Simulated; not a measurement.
**Ni, first-principles data**

Ni:
```yaml
crystal:
  lattice:
    - [2.44546, 0.00000, 0.00000]
    - [-1.22273, 2.11783, 0.00000]
    - [0.00000, 0.00000, 4.07738]
  atoms:
    - { symbol: Ni, position: [0.33333, 0.66667, 0.25000] }
    - { symbol: Ni, position: [0.66667, 0.33333, 0.75000] }
```

Space group P6_3/mmc (No. 194), hcp (Mg type); conventional cell a = b = 2.445 Å, c = 4.077 Å, α = β = 90.00°, γ = 120.00°.

Method: r²SCAN in a plane-wave PAW code. Geometry: relaxed at this level of theory. Other levels are named where they apply.

**Cell and energy**

| Property | Value |
|---|---|
| Volume per atom | 10.56 Å³ |
| Density | 9.23 g/cm³ |

**Electronic structure**

| Quantity | Value |
|---|---|
| Electronic character | metallic (no gap) |
| Density of states at the Fermi level | 1.4 states/eV per atom (mean over ±0.08 eV) |

**Magnetism**

| Property | Result |
|---|---|
| Magnetic order | ferromagnetic |
| Net moment | 0.71 μB per atom |

**Mechanics**

| Quantity | Result |
|---|---|
| Bulk modulus (Birch–Murnaghan fit) | 216 GPa |
| Pressure derivative B′ | 4.9 |
| Elastic constants (relaxed ions, GPa) | C11 = 378, C12 = 160, C13 = 130, C33 = 359, C44 = 58.0 |
| Mechanical stability | stable (all eigenvalues of C positive) |
| Hill bulk and shear moduli | 217 and 86.6 GPa |
| Young's modulus | 229 GPa |
| Poisson's ratio | 0.32 |
| Debye temperature from the elastic constants | 466 K |

The workflow started from a Materials Project entry (that database holds measured and hypothetical structures alike); the Crystallography Open Database files this formula in space group No. 194, but the cells were not matched. It is not the phase usual at ambient conditions (space group No. 225). The r²SCAN relaxation kept the symmetry of its start; its stability against distortions is not shown here. The run started spin-polarised. Spin order of the final state: ferromagnetic, chosen from 5 collinear starts compared on coarse meshes (ties went to the first, and starts can fall back to one state), not a proven ground state. Other orbital occupations within this spin state were not tried. For itinerant 3d metals, meta-GGAs of the SCAN family and hybrids are commonly reported to give too large moments. As this level gives no gap, shear constants depend on the k-mesh and smearing (Fermi–Dirac, 0.1 eV here). Axis ratios of metals converge slowly with the k-mesh, so a and c are less sure than the volume. On the denser mesh and wider smearing of the elastic run this cell carries a stress of 1.7 GPa.

Potentials: the earlier of the program's two PAW sets. The files were generated under PBE; for other functionals the program regenerates the frozen cores, and for LDA and PBEsol the local potential too.
